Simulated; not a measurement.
# VWC2: competing structures

Computed with DFT PBE, scalar-relativistic, plane waves, PAW. Settings: cutoff 420 eV, Γ-centred meshes spaced at most about 0.3 Å⁻¹, and about 0.25 Å⁻¹ or finer for metals (2π included), Gaussian smearing. Cells run with spin keep no moment; the others have no spin polarisation.

The zero of energy is the elements' standard structures at the same level; no fitted shifts are applied.

Temperature and zero-point effects are left out. The comparison covers the computed candidates alone. Spin–orbit coupling, which can matter for W, is left out. The reference form of C is held partly by dispersion forces, which this level lacks.

Invented guesses and database cells were relaxed alike, and ends that match in structure were merged. ΔE counts from the first row. Coordination counts C atoms around V and W (those within 1.25 times the shortest such distance or 1.15 times the sum of covalent radii; the shortest distance is added where it is long for a bond). The ends were matched against large subsets of the Crystallography Open Database and the Materials Project, so a missing match doesn't prove that a structure is unreported.

```json
{"#": "1", "reached from": "a Materials Project cell", "type and space group": "R-3m (No. 166)", "atoms": "4", "Å³/atom": "9.8", "coordination": "V 6, W 6", "ΔE (meV/atom)": "0", "gap on mesh (eV)": "0.00", "in databases": "Materials Project"}
{"#": "2", "reached from": "random cell", "type and space group": "I4/mmm (No. 139)", "atoms": "4", "Å³/atom": "12.6", "coordination": "V 4, W 4", "ΔE (meV/atom)": "679", "gap on mesh (eV)": "0.00", "in databases": "no match"}
{"#": "3", "reached from": "random cell", "type and space group": "P4mm (No. 99)", "atoms": "4", "Å³/atom": "13.1", "coordination": "V 4, W 4", "ΔE (meV/atom)": "1275", "gap on mesh (eV)": "0.00", "in databases": "no match"}
{"#": "4", "reached from": "random cell", "type and space group": "Cmmm (No. 65)", "atoms": "4", "Å³/atom": "13.3", "coordination": "V 6, W 12 from 3.2 Å", "ΔE (meV/atom)": "1827", "gap on mesh (eV)": "0.00", "in databases": "no match"}
```

The lowest: Space group R-3m (No. 166), trigonal, a = 3.025 Å, c = 14.806 Å. V has 6 C at 2.11 Å, 6 W at 3.02 Å and 6 V at 3.02 Å; W has 6 C at 2.17 Å, 6 V at 3.02 Å and 6 W at 3.02 Å; around C lie 3 V at 2.11 Å and 3 W at 2.17 Å. Its energy over the elements is −0.11 eV/atom. It lies below the elements, which doesn't yet make it stable against other compounds or structures. Materials Project cells can be hypothetical, and an observed structure of this formula, if there is one, may be missing.

```xyz
4
Lattice="1.5124 0.8732 4.9353 -1.5124 0.8732 4.9353 0.0000 -1.7464 4.9353" Properties=species:S:1:pos:R:3 pbc="T T T"
V     0.0000    0.0000    7.4030
W     0.0000    0.0000    0.0000
C     0.0000    0.0000   11.1533
C     0.0000    0.0000    3.6528
```

The second: Space group I4/mmm (No. 139), tetragonal, a = 4.070 Å, c = 6.078 Å. V has 4 C at 2.03 Å and 6 W at 2.88–3.04 Å; W is surrounded by 4 C at 2.03 Å and 6 V at 2.88–3.04 Å; C is surrounded by 2 V at 2.03 Å and 2 W at 2.03 Å. Counting C atoms around V and W, the first has V 6, W 6 and the second has V 4, W 4. Cells relaxed within their symmetry can be saddle points. Some types were kept out of the candidates beforehand, so the set may lack a known form.
